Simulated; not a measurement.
YOF:
```
YOF
1.0
    3.81077     0.00000     0.00000
    0.00000     3.81077     0.00000
    0.00000     0.00000     5.42168
Y O F
2 2 2
Direct
  0.50000   0.00000   0.71134
  0.00000   0.50000   0.28866
  0.00000   0.00000   0.50000
  0.50000   0.50000   0.50000
  0.50000   0.50000   0.00000
  0.00000   0.00000   0.00000
```

Relaxed with PBEsol. Special points in fractions of this cell's reciprocal vectors: Γ (0.000, 0.000, 0.000); X (0.000, 0.500, 0.000); M (0.500, 0.500, 0.000); Z (0.000, 0.000, 0.500); R (0.000, 0.500, 0.500); A (0.500, 0.500, 0.500).

### Question
List the band energies nearest the valence-band maximum at these points for PBEsol in a plane-wave PAW code.

### Answer
In eV from the valence-band maximum; about four levels below and three above (degenerate sets whole), none deeper than 8.9 eV; points with the same levels are listed once.

| k | below | above |
|---|---|---|
| Γ | -1.56 -1.00 -0.26 -0.26 | 5.03 5.69 5.73 |
| X | -1.73 -1.73 -0.70 -0.70 | 5.55 5.55 6.69 6.69 |
| M | -0.61 -0.61 -0.34 -0.34 | 5.16 5.16 6.76 6.76 |
| Z | -2.22 -2.22 -2.06 -0.14 -0.14 | 5.68 6.00 6.26 |
| R | -1.60 -1.60 -1.03 -1.03 | 6.39 6.39 6.56 6.56 |
| A | -0.80 -0.80 -0.37 -0.37 | 5.57 5.57 6.87 6.87 |

Space group P4/nmm. The first step of the workflow began from a Materials Project structure, measured or hypothetical; the Crystallography Open Database copy checked does not list it. COD files the formula under space group No. 166, so this cell is another polymorph or a model. Whether it is the stable phase at ambient conditions was not checked. Symmetry was held in the PBEsol relaxation; its stability against distortions is not shown here. No spin polarisation was allowed. Spin–orbit coupling is left out wherever it is not named.

Potentials: the later of the program's two PAW sets.
